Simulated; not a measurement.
NbP in space group I4_1md (No. 109; Nb on 4a, P on 4a) at seven volumes, the unnamed program at the LDA level (PAW), shape and atoms relaxed at each. One row is withheld.

```csv
V (Å³/atom),P (GPa)
13.940,23.77
14.400,14.61
14.859,6.75
15.319,0.00
15.779,?
16.238,-10.74
16.698,-14.97
```

Question: Fit the shown pressures and predict the withheld one.

Answer: Third-order Birch–Murnaghan: P = (3/2)B₀(x^(7/2) − x^(5/2))[1 + (3/4)(B′ − 4)(x − 1)] with x = (V₀/V)^(2/3). Least squares on the six rows gives V₀ = 15.320 Å³/atom, B₀ = 207.5 GPa, B′ = 4.11. At V = 15.779, x = 0.9805 and P = -5.77 GPa. The run itself gave -5.79 GPa.

Symmetry was held in the LDA relaxation. No spin polarisation was allowed.

Potentials: the earlier of the program's two PAW sets. The files were generated under PBE; for other functionals the program regenerates the frozen cores, and for LDA and PBEsol the local potential too.
